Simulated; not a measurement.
**TlZnSClO4 — Cl-35 nuclear quadrupole resonance**

Cell: a Materials Project structure (computed, not necessarily an observed phase).

```cif
data_TlZnSClO4
_symmetry_space_group_name_H-M 'P2_1/c'
_symmetry_Int_Tables_number 14
_cell_length_a 7.3587
_cell_length_b 9.7980
_cell_length_c 8.3661
_cell_angle_alpha 90.000
_cell_angle_beta 94.600
_cell_angle_gamma 90.000
loop_
_atom_site_label
_atom_site_type_symbol
_atom_site_symmetry_multiplicity
_atom_site_Wyckoff_symbol
_atom_site_fract_x
_atom_site_fract_y
_atom_site_fract_z
Zn Zn 4 e 0.9051 0.8031 0.4567
Tl Tl 4 e 0.3776 0.5867 0.7077
S S 4 e 0.1062 0.5678 0.2681
Cl Cl 4 e 0.6259 0.6804 0.0368
O17 O 4 e 0.0474 0.0761 0.7290
O21 O 4 e 0.2867 0.9266 0.8551
O25 O 4 e 0.9601 0.8773 0.8657
O26 O 4 e 0.1118 0.6487 0.1150
```

One atom of each set is listed.

Method: Kohn–Sham DFT, r2SCAN, plane waves and PAW, scalar-relativistic, 500 eV cutoff, Γ-centred 3×2×3 k-points, Fermi–Dirac smearing 0.02 eV.

Cl-35: I = 3/2, Q = -81.12 mb (year-2017 value). Static lattice, zero field.

(1) At which frequencies do the Cl-35 NQR lines lie?

(2) And for ³⁷Cl (I = 3/2, Q = -63.93 mb) on Cl?

Answers

(1) For I = 3/2 there is one line, ν = (|C_Q|/2)(1 + η²/3)^½.

```tsv
site	atoms	V_zz (10²¹ V/m²)	C_Q (MHz)	η	line frequencies (MHz)
Cl	4	11.61	-22.8	0.01	11.4
```

(2) C_Q scales with Q to -17.9 MHz, with lines at 8.97 MHz.

At Cl V_zz points along its bond to Zn (within 2°).

The largest force is 0.5 eV/Å, so the atoms aren't at the calculated equilibrium and relaxing them would move these values.

Hardware: 1 thread of Arm Neoverse V1 (aarch64; 8 cores open to the job, memory cap 3.0 GiB, no GPU), a shared host with a load of 0.3 a core. Wall time 3.8 min, CPU time 3.8 min, peak memory 2.3 GiB.
